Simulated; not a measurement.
ZnF2:
```cif
data_F4Zn2
_chemical_formula_sum 'Zn2 F4'
_space_group_name_H-M_alt 'P42/mnm'
_space_group_IT_number 136
_space_group_name_Hall '-P 4n 2n'
_cell_length_a 4.80081
_cell_length_b 4.80081
_cell_length_c 3.17521
_cell_angle_alpha 90.000
_cell_angle_beta 90.000
_cell_angle_gamma 90.000
loop_
_atom_site_label
_atom_site_type_symbol
_atom_site_symmetry_multiplicity
_atom_site_Wyckoff_symbol
_atom_site_fract_x
_atom_site_fract_y
_atom_site_fract_z
_atom_site_occupancy
Zn1 Zn 2 a 0.00000 0.00000 0.00000 1
F1 F 4 f 0.30437 0.30437 0.00000 1
```

Relaxed at zero pressure with PBE (plane waves, PAW).

The volume is lowered by 3 % and shape and atoms relax at that volume. What pressure results, and how do the axes share the change?

3.1 GPa; a -1.3 %, b -1.3 %, c -0.5 %; the energy rises by 3 meV/atom.

The gap sampled on the k-mesh is 3.53 eV before. And after?

3.54 eV.

Give the new structure.


Space group P4₂/mnm (No. 136); a = b = 4.739 Å, c = 3.161 Å, α = β = γ = 90.00°

```csv
atom,site,symmetry,x,y,z
Zn,2a,m.mm,0.0000,0.0000,0.0000
F,4f,m.2m,0.3034,0.3034,0.0000
```

The phase is kept; no other phase was compared at this pressure.

Space group P4_2/mnm (rutile). Symmetry was held in the PBE relaxation.

Potentials: the later of the program's two PAW sets.
